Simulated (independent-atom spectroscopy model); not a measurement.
Electron backscattering and penetration of CaEr₂S₄

Material: CaEr₂S₄, density 5.156 g/cm³ (from a DFT-relaxed cell). Monte Carlo simulation with 6000 electron tracks, free-atom Dirac elastic cross sections and the Joy-Luo stopping power; no straggling, secondaries or channelling.

Beam tilt 45° from the normal.

```
beam (keV)  backscatter coefficient  mean exit energy / beam energy  depth holding 99 % of tracks (nm)  median deposition depth (nm)  radius holding 90 % of exits (nm)
         5                     0.45                            0.74                                200                            52                                110
        10                     0.46                            0.75                                560                           160                                330
        20                     0.48                            0.78                               1700                           480                                970
```

Run: 1.1 s of CPU time on 1 thread of Intel(R) Xeon(R) Processor @ 2.60GHz (shared host), peak memory 0.87 GiB.
